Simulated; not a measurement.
AlSiCN in space group P3m1 (No. 156; Pearson symbol hP8), the unnamed program at the PBEsol level (PAW), all energies at zero smearing, with the estimated change up to a 700 eV cutoff added, with one set of potentials and settings (totals compare only within such a set). Cell of 8 atoms (2 Al, 2 N, 2 Si, 2 C): -3546.853 eV.

```
element                reference phase  E (eV/atom)
-------  -----------------------------  -----------
Al          Fm-3m, 1 atoms in the cell    -524.5512
N            Pa-3, 8 atoms in the cell    -378.4910
Si          Fd-3m, 2 atoms in the cell    -621.4938
C        P6_3/mmc, 4 atoms in the cell    -246.6953
```

Formation energy per atom, worked out: (-3546.853 − 2×(-524.5512) − 2×(-378.4910) − 2×(-621.4938) − 2×(-246.6953))/8 = -0.549 eV/atom (-53 kJ per mol of atoms), at 0 K, without zero-point energy or fitted corrections.

The start of the workflow was typed in or built on a structure type; the Crystallography Open Database copy checked does not list it. Whether it is the stable phase at ambient conditions was not checked. The PBEsol relaxation kept the symmetry of its start; of distortions, only those at the zone centre were tested. The references are the lowest solids computed at this level, not always the standard phases (solids in place of the gases).

Potentials: the earlier of the program's two PAW sets. The files were generated under PBE; for other functionals the program regenerates the frozen cores, and for LDA and PBEsol the local potential too.
